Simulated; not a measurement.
The current through a thin insulator falls as exp(−2kd), with k the slowest decay constant of states in the gap.

The yardstick is sapphire. The Fermi level is put at mid-gap. Of the planes computed for each crystal, the one with the slowest decay is listed. Wanted: the thickness for 4 decades of attenuation, and how many decades a 1.0 nm film gains over the reference.

Methods, by column (unnamed code with an older set of its potentials): plane, in the cell as filed, gap, decay constant k, slowest state: r²SCAN, complex band structure, on cells taken as filed or relaxed beforehand.

Not checked to be the ambient phase: K2TiF6 (P-3m1, hP9); ZnPdF6 (R-3, hR8); CaCH2O3Cl (C2/m, mS32); MgLa2TiO6 (P2₁/c, mP20); SnF3 (Fm-3m, cF32). Cells under pressure at the level used (negative: too large): sapphire −7 GPa, CaCH2O3Cl (C2/m, mS32) −3 GPa, MgLa2TiO6 (P2₁/c, mP20) −3 GPa, SnF3 (Fm-3m, cF32) −2 GPa. Spin–orbit coupling is left out unless named; no shift is given for ZnPdF6 (R-3, hR8), MgLa2TiO6 (P2₁/c, mP20), SnF3 (Fm-3m, cF32).

| crystal | plane, in the cell as filed | gap on the mesh (eV) | k at mid-gap (1/Å) | planes computed | slowest state |
|---|---|---|---|---|---|
| K2TiF6 (P-3m1, hP9) | (001) | 5.43 | 0.579 | 2 | at Γ |
| ZnPdF6 (R-3, hR8) | (110) | 2.15 | 0.492 | 3 | off Γ |
| sapphire (α-Al2O3), reference | (100) | 6.76 | 0.394 | 1 | at Γ |
| CaCH2O3Cl (C2/m, mS32) | (110) | 4.02 | 0.512 | 2 | off Γ |
| MgLa2TiO6 (P2₁/c, mP20) | (001) | 3.61 | 0.420 | 1 | at Γ |
| SnF3 (Fm-3m, cF32) | (111) | 3.17 | 0.283 | 3 | at Γ |

Definitions used: decades per nm = 2k × 10 Å/ln 10 = 8.686 k; thickness = 4/(decades per nm); extra decades of a 1.0 nm film = 1.0 × (row − reference).

**Question.** Work out decades per nm, thickness and decades beyond the reference for SnF3 (Fm-3m, cF32).

**Answer.** 
1. decades per nm: 8.686 × 0.283 = 2.458
2. thickness: 4/2.458 = 1.63 nm
3. decades beyond the reference: 1.0 × (2.458 − 3.422) = −1.0

**Question.** Which order results for decades per nm (highest first)?

**Answer.** The same steps for every row:

```
crystal                        decades per nm  thickness (nm)  decades beyond the reference
-----------------------------  --------------  --------------  ----------------------------
K2TiF6 (P-3m1, hP9)                     5.029            0.80                           1.6
ZnPdF6 (R-3, hR8)                       4.274            0.94                           0.9
sapphire (α-Al2O3), reference           3.422            1.17                           0.0
CaCH2O3Cl (C2/m, mS32)                  4.447            0.90                           1.0
MgLa2TiO6 (P2₁/c, mP20)                 3.648            1.10                           0.2
SnF3 (Fm-3m, cF32)                      2.458            1.63                          −1.0
```

In order of decades per nm, highest first: K2TiF6 (P-3m1, hP9) (5.029 ± 0.30), CaCH2O3Cl (C2/m, mS32) (4.447 ± 0.27) ≈ ZnPdF6 (R-3, hR8) (4.274 ± 0.26), MgLa2TiO6 (P2₁/c, mP20) (3.648 ± 0.22) ≈ sapphire (3.422 ± 0.21), SnF3 (Fm-3m, cF32) (2.458 ± 0.15). The ± follows from allowances picked for this note (decay constant k 6 %), carried to first order and added in quadrature; ≈ joins neighbours closer than their two ± added in quadrature. 3 of the 5 others clearly beat the reference on this figure.

**Question.** How does decay constant k vary with gap across these crystals?

**Answer.** The usual expectation is that decay constant k rises with gap (in a two-band picture k at mid-gap grows as the square root of gap times mass). These rows show no such trend (rank correlation 0.20 over 6 rows); without sapphire it is 0.70.

The gaps are the functional's own, as a rule smaller than measured ones, and k shrinks with them; planes not computed could decay more slowly; interface matching and symmetry filtering by the electrodes are not included. Where several phases of a formula are at hand, those over 0.1 eV/atom above the lowest were not drawn (by r²SCAN where it compared them, else by the largest value; a layered or molecular lowest phase counts only with a dispersion term); other phases could lie lower still. Crystals of Pb, Bi, Tl or Hg, those whose gap spin–orbit coupling moves by over 0.3 eV, and those of Te, I or Sb with no such test at hand were not drawn. Each row is the phase named, which need not be the stable one under ambient conditions. The rows are a sample and no shortlist: familiar crystals first, some related and some not, whatever their agreement with measurement; tables with many equal figures were not kept. Limits of the draw: gap over 1 eV, no layered crystals, primitive or conventional cells alone; no unfamiliar magnets, and cubic perovskites only if shown or known to be stable. As a rule kept out of such tables: 4f compounds, open-shell compounds run without a Hubbard term, cells found unstable in the tests at hand, cells close to a higher symmetry, and runs set to a pressure or over 12 % in volume from the crystal's fullest run.
